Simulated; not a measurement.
Crystals of one structure type (CsCl type), relaxed and computed with DFT-PBE with PAW potentials.

```tsv
crystal	a (Å)	ΔH_f (eV/atom)	B₀ by P(V) fit (GPa)
GePd	3.175	-0.25	117
MoPd	3.159	0.46	212
InPd	3.305	-0.49	110
SbPd	3.412	-0.25	108
TePd	3.449	-0.11	102
```

Constructed cells (a structure type filled with these elements, in neither database checked): GePd, CsCl type; SbPd, CsCl type; TePd, CsCl type. Typed or built starts, not in the databases checked: MoPd, CsCl type. All cells were relaxed under the symmetry of their starts (and spin orders); stability against distortions was not tested throughout. Rows with no word on spin ran without spin polarisation. Spin–orbit coupling is left out wherever it is not named.

Potentials: the earlier of the program's two PAW sets.

Formation energies count from the lowest solids of the elements computed at the same level, not from gases.
